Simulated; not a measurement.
A starting guess for Si:

```xyz
2
Lattice="0.0000 2.7150 2.7150 2.7150 0.0000 2.7150 2.7150 2.7150 0.0000" Properties=species:S:1:pos:R:3 pbc="T T T"
Si     2.7150     2.7150     2.7150
Si     4.0725     4.0725     4.0725
```

Question: What pressure does plane-wave PAW LDA find here?

Answer: -1.5 GPa.

Question: Cell and atoms are relaxed under the start's symmetry. What changes?

Answer: The volume shrinks by 1.6 % and the energy changes by -1 meV/atom; space group Fd-3m. Structure at the end of this relaxation, on an 8×8×8 k-mesh:
```xyz
2
Lattice="0.0000 2.7009 2.7009 2.7009 0.0000 2.7009 2.7009 2.7009 0.0000" Properties=species:S:1:pos:R:3 pbc="T T T"
Si     2.7009     2.7009     2.7009
Si     4.0513     4.0513     4.0513
```

The LDA relaxation kept the symmetry of its start.

Potentials: the earlier of the program's two PAW sets. The files were generated under PBE; for other functionals the program regenerates the frozen cores, and for LDA and PBEsol the local potential too.
